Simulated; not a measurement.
OsCl4 in space group Cmmm (No. 65; Cl on 4j, Os on 2a, Cl on 4g) at seven volumes, plane-wave PAW r²SCAN+D4, shape and atoms relaxed at each. One row is withheld.

| V (Å³/atom) | P (GPa) |
|---|---|
| 20.598 | 3.01 |
| 21.277 | 1.71 |
| 21.956 | 0.73 |
| 22.635 | 0.00 |
| 23.314 | ? |
| 23.993 | -0.85 |
| 24.672 | -1.12 |

**Question.** Fit the shown pressures and predict the withheld one.

**Answer.** Third-order Birch–Murnaghan: P = (3/2)B₀(x^(7/2) − x^(5/2))[1 + (3/4)(B′ − 4)(x − 1)] with x = (V₀/V)^(2/3). Least squares on the six rows gives V₀ = 22.645 Å³/atom, B₀ = 20.36 GPa, B′ = 9.94. At V = 23.314, x = 0.9808 and P = -0.51 GPa. The run itself gave -0.52 GPa.

The workflow started from an entry of the Crystallography Open Database (COD). Its standing as an ambient phase is unchecked. The r²SCAN+D4 relaxation kept the symmetry of its start; whether a distortion lowers the energy is not shown. The run is not spin-polarised. Spin–orbit coupling is left out wherever it is not named.

Potentials: the later of the program's two PAW sets.
